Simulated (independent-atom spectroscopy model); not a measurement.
Electron backscattering and penetration of Y₂Si₅Rh₃

Material: Y₂Si₅Rh₃, density 6.397 g/cm³ (from a DFT-relaxed cell). Monte Carlo simulation with 6000 electron tracks, free-atom Dirac elastic cross sections and the Joy-Luo stopping power; no straggling, secondaries or channelling.

Input settings:

```yaml
task: "sem"
elements: ["Y", "Si", "Rh"]
counts: [2, 5, 3]
density: 6.397   # g/cm^3
beam_energy: [5, 20, 30]   # keV
tilt: 70   # deg
```

Beam tilt 70° from the normal.

| beam (keV) | backscatter coefficient | mean exit energy / beam energy | depth holding 99 % of tracks (nm) | median deposition depth (nm) | radius holding 90 % of exits (nm) |
| --- | --- | --- | --- | --- | --- |
| 5 | 0.58 | 0.79 | 130 | 30 | 86 |
| 20 | 0.60 | 0.83 | 1200 | 320 | 740 |
| 30 | 0.62 | 0.83 | 2500 | 640 | 1400 |

Run: 1.2 s of CPU time on 1 thread of Intel(R) Xeon(R) Processor @ 2.60GHz (shared host), peak memory 0.87 GiB.
